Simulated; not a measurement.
CuV₂CO₂, first-principles data

CuV$_{2}$CO$_{2}$:
```
CuV2CO2
1.0
    2.87840     0.00000     0.00000
   -1.43920     2.49277     0.00000
    0.00000     0.00000     7.74971
O V C Cu
2 2 1 1
Cartesian
  0.00000   1.66185   5.41738
  1.43920   0.83092   2.33233
  1.43920   0.83092   6.65144
  0.00000   1.66185   1.09827
  0.00000   0.00000   0.00000
  0.00000   0.00000   3.87485
```

Space group P-3m1 (No. 164); conventional cell a = b = 2.8784 Å, c = 7.7497 Å, α = β = 90.00°, γ = 120.00°.

Method: plane-wave PAW PBE+D3(BJ). Structure relaxed to zero pressure with the same functional. Other levels are named where they apply.

### Cell and energy

```json
{
 "volume_per_atom": "9.27 Å³",
 "density": "6.25 g/cm³",
 "Formation energy from the elements (no fitted shifts)": "-1.04 eV/atom"
}
```

### Electronic structure

```json
{
 "electronic_character": "metallic (no gap)",
 "Density of states at the Fermi level": "0.27 states/eV per atom (mean over ±0.08 eV)"
}
```

### Mechanics

```json
{
  "Bulk modulus (Birch–Murnaghan fit)": "187 GPa",
  "Pressure derivative B′": "7.2"
}
```

### Phonons

```json
{
  "highest_zone_centre_frequency": "766 cm⁻¹",
  "zone_centre_stability": "unstable, softest mode 83i cm⁻¹"
}
```

### Charges

```json
{
  "bader_charges": "O -1.20, V +1.64, C -1.66, Cu +0.76 e"
}
```

The cell is a constructed one: a structure type filled with these elements; neither database checked (COD, Materials Project) lists it. Its standing as an ambient phase is unchecked. The cell was relaxed with PBE+D3(BJ) under the symmetry of its start. The run is not spin-polarised. No Hubbard U is applied. Without spin polarisation and U, an open-shell compound can come out a false metal. As this level gives no gap, phonon frequencies hold no LO–TO term and depend on the k-mesh and smearing (Fermi–Dirac, 0.1 eV here). The references are the lowest solids computed at this level, not always the standard phases (solids in place of the gases).

Potentials: the later of the program's two PAW sets.
